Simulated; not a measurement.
Phonons of a relaxed structure of IrO2 by density-functional perturbation theory (low response-accuracy setting, no LO–TO term) at Γ and zone-boundary points with q components 0 or ½ of the primitive reciprocal vectors. All values below come from PBE (plane waves to 420 eV, PAW, scalar-relativistic). Γ-centred k-mesh 8×8×12, Fermi–Dirac smearing 0.05 eV. The values are rounded to 5 cm⁻¹; in metals and narrow-gap cells they move by 10 % and more with mesh and smearing.

```
CELL_PARAMETERS angstrom
      4.52931     0.00000     0.00000
      0.00000     4.52931     0.00000
      0.00000     0.00000     3.17976
ATOMIC_POSITIONS crystal
  Ir 0.00000 0.00000 0.00000
  Ir 0.50000 0.50000 0.50000
  O  0.30843 0.30843 0.00000
  O  0.80843 0.19157 0.50000
  O  0.19157 0.80843 0.50000
  O  0.69157 0.69157 0.00000
```

Space group P4₂/mnm (No. 136), rutile type.

Problem. Is this structure dynamically stable at those wavevectors?

Solution. No instability shows at these points (nothing beyond 15i cm⁻¹, the threshold used here). Other wavevectors were not sampled, so this does not prove stability.

Problem. Give the phonon wavenumbers.

Solution. 
| q | wavenumbers (cm⁻¹; i marks imaginary) |
|---|---|
| Γ | 0 (×3), 175, 180, 225 (×2), 365 (×2), 370, 540 (×2), 665, 685, 700, 705, 710 (×2) |
| X (½, 0, 0) | 120 (×2), 140 (×2), 170 (×2), 295 (×2), 375 (×2), 570 (×2), 610 (×2), 695 (×2), 705 (×2) |
| M (½, ½, 0) | 95 (×2), 125 (×2), 210 (×2), 265 (×2), 395 (×2), 530 (×2), 675 (×2), 710 (×4) |
| Z (0, 0, ½) | 170 (×2), 190 (×2), 280 (×2), 305 (×2), 350 (×2), 560 (×2), 620 (×2), 625 (×2), 730 (×2) |

No spin polarisation in the result. No Hubbard U is applied.
